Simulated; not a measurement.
Data:

VO$_{2}$:
```
CELL_PARAMETERS angstrom
      4.52645     0.00000     0.00000
      0.00000     4.52645     0.00000
      0.00000     0.00000     2.84905
ATOMIC_POSITIONS crystal
  V  0.00000 0.00000 0.00000
  V  0.50000 0.50000 0.50000
  O  0.30249 0.30249 0.00000
  O  0.69751 0.69751 0.00000
  O  0.19751 0.80249 0.50000
  O  0.80249 0.19751 0.50000
```
The run is spin-polarised; directions of the spins, atom by atom: ↓ ↓ 0 0 0 0.

This is the HSE06-relaxed structure.

Question: All from DFT-HSE06 with PAW potentials, unless another level is named. Predict the band gap.

Answer: 0.14 eV (indirect).

Question: What about the smallest direct gap on the standard path?

Answer: 0.94 eV.

Question: And the valence-band maximum?

Answer: at Z.

Space group P4_2/mnm (rutile). This is a known high-temperature phase of the composition, computed here at zero pressure and temperature. The real phase is a paramagnetic metal: the small gap belongs to HSE06 with ferromagnetic order on this mesh, not to the material. Symmetry was held in the HSE06 relaxation; its stability against distortions is not shown here. Magnetic state: ferromagnetic, chosen from 5 collinear starts compared on coarse meshes with r²SCAN (ties went to the first, and starts can fall back to one state), not a proven ground state. Other orbital occupations within this spin state were not tried. The hybrid was solved on a 5×5×7 mesh and at only a few points per segment of the path, with no further search for the band edges; both gaps could be smaller between these points.

Potentials: the earlier of the program's two PAW sets. The files were generated under PBE; for other functionals the program regenerates the frozen cores, and for LDA and PBEsol the local potential too.
